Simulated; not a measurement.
LuIn$_{3}$ (Cu3Au type, space group No. 221) at seven volumes, DFT-r²SCAN with PAW potentials, scaled uniformly. One row is withheld.

| V (Å³/atom) | P (GPa) |
|---|---|
| 21.589 | 7.42 |
| 22.301 | 4.57 |
| 23.013 | 2.11 |
| 23.725 | 0.00 |
| 24.436 | -1.79 |
| 25.148 | ? |
| 25.860 | -4.55 |

Question: Fit the shown pressures and predict the withheld one.

Answer: P = (3/2)B₀(x^(7/2) − x^(5/2))[1 + (3/4)(B′ − 4)(x − 1)] with x = (V₀/V)^(2/3). Least squares on the six rows gives V₀ = 23.728 Å³/atom, B₀ = 64.0 GPa, B′ = 4.37. At V = 25.148, x = 0.9620 and P = -3.28 GPa. The run itself gave -3.29 GPa.

Space group Pm-3m (Cu3Au type). The workflow started from an entry of the Crystallography Open Database (COD). Whether it is the stable phase at ambient conditions was not checked. Symmetry was held in the r²SCAN relaxation; its stability against distortions is not shown here. Spin–orbit coupling is left out wherever it is not named.

Potentials: the later of the program's two PAW sets.
